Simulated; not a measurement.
Question: Monolayer GaScZnO4 (InGaZnO4 single slab-type, atomic planes in the order O–Ga–O–Sc–O–Zn–O, P3m1 in the vacuum cell, 7 atoms) is relaxed with the unnamed program at the PBE level (PAW). What in-plane lattice and thickness result?

Answer: a = 3.241 Å; 7.03 Å between the outermost nuclei.

Electronic character: metallic. Work function: 5.84 from the upper, 4.21 eV from the lower vacuum level. Step of the vacuum level across the layer: 1.63 eV. Gap with spin–orbit coupling: none. Highest zone-centre frequency: 712 cm⁻¹. Dynamical stability at Γ: no clearly imaginary mode.

The layer was typed in or built on a layer type; whether it exists free-standing was not checked. The cell was relaxed with PBE under the symmetry of its start. The run is not spin-polarised. As this level gives no gap, phonon frequencies hold no LO–TO term and depend on the k-mesh and smearing (Fermi–Dirac, 0.1 eV here). Scalar-relativistic: spin–orbit coupling is off unless named, which matters more the heavier the elements.

Potentials: the later of the program's two PAW sets.
